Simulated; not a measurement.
Given:

Gd$_{2}$SO$_{2}$:
```
Gd2SO2
1.0
    3.85339     0.00000     0.00000
   -1.92670     3.33714     0.00000
    0.00000     0.00000     6.67091
Gd O S
2 2 1
Cartesian
  0.00000   2.22476   1.87880
  1.92670   1.11238   4.79211
  0.00000   2.22476   4.19464
  1.92670   1.11238   2.47628
  0.00000   0.00000   0.00000
```
Starting moments (μB, in the order of the atoms Gd Gd O O S): 7.0 7.0 0.0 0.0 0.0.

This is the r²SCAN-relaxed structure.

**Question.** All from r²SCAN (plane waves, PAW), unless another level is named. Give the electron effective mass.

**Answer.** 1.1 mₑ (isotropic).

**Question.** And the smallest direct gap on the standard path?

**Answer.** 3.07 eV.

**Question.** Give the weight of the conduction-edge state by species (Voronoi cells).

**Answer.** Gd 66 %, O 23 %, S 11 %.

Space group P-3m1. The workflow started from an entry of the Crystallography Open Database (COD, 293 K). Whether it is the stable phase at ambient conditions was not checked. Symmetry was held in the r²SCAN relaxation; whether a distortion lowers the energy is not shown. Spin order of the final state: ferromagnetic, which is not the lowest order found: on a coarse mesh at the same geometry, the antiferromagnetic order ended slightly lower (−20747.367 against −20747.357 eV per cell) and with a wider gap (3.32 against 2.97 eV). The answers hold for the ferromagnetic order only. The 4f shell is in the valence, and the state reached may lie above the lowest one. Other orbital occupations within this spin state were not tried. No Hubbard U is applied. Spin–orbit coupling is left out wherever it is not named.

Potentials: the later of the program's two PAW sets.
